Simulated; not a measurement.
TiGeO:
```cif
data_Ge2O2Ti2
_chemical_formula_sum 'Ti2 Ge2 O2'
_space_group_name_H-M_alt 'P4/nmm :1'
_space_group_IT_number 129
_space_group_name_Hall 'P 4ab 2ab -1ab'
_cell_length_a 3.33325
_cell_length_b 3.33325
_cell_length_c 6.82450
_cell_angle_alpha 90.000
_cell_angle_beta 90.000
_cell_angle_gamma 90.000
loop_
_space_group_symop_operation_xyz
  'x, y, z'
  '-y+1/2, x+1/2, z'
  '-x, -y, z'
  'y+1/2, -x+1/2, z'
  'x+1/2, -y+1/2, -z'
  '-y, -x, -z'
  '-x+1/2, y+1/2, -z'
  'y, x, -z'
  '-x+1/2, -y+1/2, -z'
  'y, -x, -z'
  'x+1/2, y+1/2, -z'
  '-y, x, -z'
  '-x, y, z'
  'y+1/2, x+1/2, z'
  'x, -y, z'
  '-y+1/2, -x+1/2, z'
loop_
_atom_site_label
_atom_site_type_symbol
_atom_site_symmetry_multiplicity
_atom_site_Wyckoff_symbol
_atom_site_fract_x
_atom_site_fract_y
_atom_site_fract_z
_atom_site_occupancy
Ti1 Ti 2 c 0.50000 0.00000 0.32156 1
Ge1 Ge 2 a 0.00000 0.00000 0.00000 1
O1 O 2 c 0.00000 0.50000 0.39479 1
```

Relaxed at zero pressure with plane-wave PAW r²SCAN.

Problem. The volume is lowered by 6 % and shape and atoms relax at that volume. What pressure results, and how do the axes share the change?

Solution. 10.4 GPa; a -2.3 %, b -2.3 %, c -1.6 %; the energy rises by 23 meV/atom.

Problem. Give the new structure.

Solution. 
Space group P4/nmm, origin choice 1 (No. 129); a = b = 3.258 Å, c = 6.716 Å, α = β = γ = 90.00°

```tsv
atom	site	symmetry	x	y	z
Ti	2c	4mm	0.5000	0.0000	0.3197
Ge	2a	-4m2	0.0000	0.0000	0.0000
O	2c	4mm	0.0000	0.5000	0.3910
```

The phase is kept; no other phase was compared at this pressure.

The start of the workflow was typed in or built on a structure type; neither database checked (COD, Materials Project) lists it. Whether it is the stable phase at ambient conditions was not checked. The cell was relaxed with r²SCAN under the symmetry of its start; whether a distortion lowers the energy is not shown. A first, spin-polarised relaxation on a coarser k-mesh kept only a small moment, 0.18 μB per Ti; the results above were computed without spin polarisation. The volume moved by -18 % from the start of the relaxation.

Potentials: the earlier of the program's two PAW sets. The files were generated under PBE; for other functionals the program regenerates the frozen cores, and for LDA and PBEsol the local potential too.
